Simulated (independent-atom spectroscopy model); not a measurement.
Simulated without chemical shifts from Dirac-Slater cross sections, dipole angular factors and TPP-2M paths; analyser transmission is flat. The TPP-2M gap parameter is set to 0, which shortens the paths if the solid is an insulator. At this photon energy non-dipole terms are ignored and TPP-2M is extrapolated. Listed are full shells bound by more than 14 eV, with kinetic energy above 150 eV and area above 1 % of the strongest (a doublet is listed only if both partners pass the cuts on binding and kinetic energy, and then whole if its stronger partner passes 1 %); Auger lines and the 2s levels of N, O and F are left out, and shallow levels are bands in real solids. Conditions: photon energy 9251.7 eV, 45° between source and analyser; density 5.333 g/cm³.

**Question.** Every element of the compound shows at least one peak. Which elements are present, and in what ratio?

```
binding energy (eV)  relative intensity
               41.7                 1.3
               88.6                 3.5
               91.4                 1.9
              120.8                 5.0
              124.9                 2.8
              139.8                 6.3
              141.2                11.9
              146.2                 6.6
              180.1                 7.9
              204.7                17.6
             1021.8                24.6
             1044.9                13.4
             1196.2                38.8
             1217.0                33.2
             1248.1                18.3
             1323.6                76.5
             1359.1                42.3
             1414.6                46.2
             1527.0               100.0
```

In this model the signal per atom, relative to the largest, is 1.00 for the peak at 1527.0, 0.777 for the peak at 1196.2, 0.925 for the peak at 1414.6.

**Answer.** ZnGeAs₂. Assignments: 41.7 As 3d, 88.6 Zn 3p3/2, 91.4 Zn 3p1/2, 120.8 Ge 3p3/2, 124.9 Ge 3p1/2, 139.8 Zn 3s, 141.2 As 3p3/2, 146.2 As 3p1/2, 180.1 Ge 3s, 204.7 As 3s, 1021.8 Zn 2p3/2, 1044.9 Zn 2p1/2, 1196.2 Zn 2s, 1217.0 Ge 2p3/2, 1248.1 Ge 2p1/2, 1323.6 As 2p3/2, 1359.1 As 2p1/2, 1414.6 Ge 2s, 1527.0 As 2s. Intensity over signal per atom gives As 100.0/1.00 ≈ 100, Zn 38.8/0.777 ≈ 50, Ge 46.2/0.925 ≈ 50, in the ratio 2 : 1 : 1.
